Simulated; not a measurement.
Given:

CoIrN$_{2}$:
```
CoIrN2
1.0
    1.34834     0.77847     6.05917
   -1.34834     0.77847     6.05917
    0.00000    -1.55693     6.05917
Co Ir N
1 1 2
Cartesian
  0.00000   0.00000   9.08875
  0.00000   0.00000   0.00000
  0.00000   0.00000  16.24839
  0.00000   0.00000   1.92911
```
The run is spin-polarised; directions of the spins, atom by atom: 0 0 0 0.

This is the PBEsol-relaxed structure.

Q: All from PBEsol (plane waves, PAW), unless another level is named. Predict the electronic character.

A: metallic (no gap).

Q: What about the density of states at the Fermi level?

A: 0.81 states/eV per atom (mean over ±0.08 eV).

Q: Next, the formation energy from the elements (no fitted shifts)?

A: 23 kJ/mol-atom.

Space group R-3m. The start of the workflow was typed in or built on a structure type; neither database checked (COD, Materials Project) lists it. Whether it is the stable phase at ambient conditions was not checked. Symmetry was held in the PBEsol relaxation; whether a distortion lowers the energy is not shown. Magnetic state: ferromagnetic, the only order run, not a proven ground state. Its formation energy is positive at this level, so the cell may be metastable or incomplete. No Hubbard U is applied. The references are the lowest solids computed at this level, not always the standard phases (solids in place of the gases). Scalar-relativistic: spin–orbit coupling is off unless named, which matters more the heavier the elements.

Potentials: the later of the program's two PAW sets.
